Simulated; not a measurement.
Relaxed candidate structures of ZrCl:

A. P6/mmm (No. 191), hP4; a = b = 4.7448 Å, c = 5.2728 Å, α = β = 90.00°, γ = 120.00°; Cl 2c (0.333, 0.667, 0.000); Zr 1b (0.000, 0.000, 0.500); Zr 1a (0.000, 0.000, 0.000)

B. Cmcm (No. 63), oS8; a = 4.377 Å, b = 11.319 Å, c = 3.026 Å, α = 90.00°, β = 90.00°, γ = 90.00°; Zr 4c (0.000, 0.155, 0.750); Cl 4c (0.000, 0.622, 0.250)

C. P6₃/mmc (No. 194), hP8; a = b = 3.2064 Å, c = 15.9498 Å, α = β = 90.00°, γ = 120.00°; Zr 4f (0.333, 0.667, 0.131); Cl 2a (0.000, 0.000, 0.000); Cl 2d (0.667, 0.333, 0.250)

D. Pm (No. 6), mP12; a = 5.0174 Å, b = 4.9898 Å, c = 10.0567 Å, α = γ = 90.00°, β = 90.34°; atom positions not listed; relaxed from a cell of cubic shape (a = 4.995 Å), doubled along one axis, with its atoms randomly displaced

E. R-3m, hexagonal axes (No. 166), hR2, AFLOW prototype AB_hR2_166_a_b (L1_1, as in CuPt); a = b = 3.1392 Å, c = 12.6732 Å, α = β = 90.00°, γ = 120.00°; Zr 3a (0.000, 0.000, 0.000); Cl 3b (0.000, 0.000, 0.500)

**Question.** Put the candidates in order of energy per atom, lowest first, for PBEsol (plane waves to 420 eV, PAW, scalar-relativistic).

**Answer.** D (reference), C (+0.06 eV/atom), E (+0.10 eV/atom), B (+0.13 eV/atom), A (+1.03 eV/atom)

The lowest structure calculated, R-3m, hR4, is not among these; it lies 0.45 eV/atom below the lowest of them. 2 runs with a doubtful electronic state, a coarser numerical grid, an end not at rest or a source that can't be used are left out. 2 generated cells of layers, chains or molecules, poorly bound without dispersion, are left out. Each run could gain symmetry but not lose that of its start, so entries can be saddle points. All of these are generated cells (placed on structure types, drawn at random, substituted or restacked) that were not matched to a known phase here. Static energies at zero pressure. No spin polarisation in the result. The d or f electrons are treated with no Hubbard U.
